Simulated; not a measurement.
Pd, first-principles data

Pd:
```cif
data_Pd2
_chemical_formula_sum 'Pd2'
_space_group_name_H-M_alt 'P 1'
_space_group_IT_number 1
_cell_length_a 4.01914
_cell_length_b 4.01914
_cell_length_c 4.01914
_cell_angle_alpha 60.000
_cell_angle_beta 60.000
_cell_angle_gamma 60.000
loop_
_space_group_symop_operation_xyz
  'x, y, z'
loop_
_atom_site_label
_atom_site_type_symbol
_atom_site_fract_x
_atom_site_fract_y
_atom_site_fract_z
_atom_site_occupancy
Pd1 Pd 0.00000 0.00000 0.00000 1
Pd2 Pd 0.25000 0.25000 0.25000 1
```

Space group Fd-3m (No. 227), diamond; conventional cell a = b = c = 5.684 Å, α = β = γ = 90.00°.

Method: plane-wave PAW PBEsol. Structure relaxed to zero pressure with the same functional. Other levels are named where they apply.

**Cell and energy**

```
Item                 Result
---------------  ----------
Volume per atom    22.95 Å³
Density          7.70 g/cm³
```

**Electronic structure**

```
Quantity                                                                   Result
------------------------------------  -------------------------------------------
Electronic character                                            metallic (no gap)
Density of states at the Fermi level  4.3 states/eV per atom (mean over ±0.08 eV)
Gap with spin–orbit coupling                                      none (metallic)
```

**Mechanics**

```
Property                                                                Value
-------------------------------------  --------------------------------------
Bulk modulus (Birch–Murnaghan fit)                                   83.9 GPa
Pressure derivative B′                                                    5.5
Elastic constants (relaxed ions, GPa)     C11 = 58.5, C12 = 96.9, C44 = -26.6
Mechanical stability                   unstable (C has a negative eigenvalue)
```

**Phonons**

```
Item                                           Result
-----------------------------  ----------------------
Highest zone-centre frequency                26.0 meV
Zone-centre stability          no imaginary mode at Γ
```

The start of the workflow was typed in or built on a structure type; neither database checked (COD, Materials Project) lists it. It is not the phase usual at ambient conditions (space group No. 225). The PBEsol relaxation kept the symmetry of its start. The run is not spin-polarised. As this level gives no gap, shear constants depend on the k-mesh and smearing (Fermi–Dirac, 0.1 eV here). As this level gives no gap, phonon frequencies hold no LO–TO term and depend on the k-mesh and smearing (Fermi–Dirac, 0.1 eV here). Spin–orbit coupling is left out wherever it is not named.

Potentials: the earlier of the program's two PAW sets. The files were generated under PBE; for other functionals the program regenerates the frozen cores, and for LDA and PBEsol the local potential too.
